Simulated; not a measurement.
In the unnamed program at the PBE level (PAW), Sn$_{3}$O$_{4}$ in the orthorhombic phase (Pbam; Sn on 4h, Sn on 2c, O on 4g, O on 4h) relaxes to a = 8.462 Å, b = 8.846 Å, c = 3.284 Å. Sn on 4h has 3 nearest neighbours from 2.18 Å (trigonal pyramidal); Sn on 2c has 6 nearest neighbours from 2.09 Å (octahedral); O on 4g has 3 nearest neighbours from 2.09 Å (trigonal pyramidal); O on 4h has 3 nearest neighbours from 2.14 Å (trigonal pyramidal). Its formation energy from the elements is -1.34 eV/atom, with no fitted shifts.

The Kohn–Sham gap is 1.04 eV (indirect). Electrons at the band edge weigh 0.39, 0.61, 0.80 mₑ (principal values). The hole mass is 0.49, 0.77, 12 mₑ (principal values).

The start of the workflow was typed in or built on a structure type; neither database checked (COD, Materials Project) lists it. Whether it is the stable phase at ambient conditions was not checked. The PBE relaxation kept the symmetry of its start; whether a distortion lowers the energy is not shown. The volume moved by 42 % from the start of the relaxation. The references are the lowest solids computed at this level, not always the standard phases (solids in place of the gases). Spin–orbit coupling is left out wherever it is not named.

Potentials: the earlier of the program's two PAW sets.
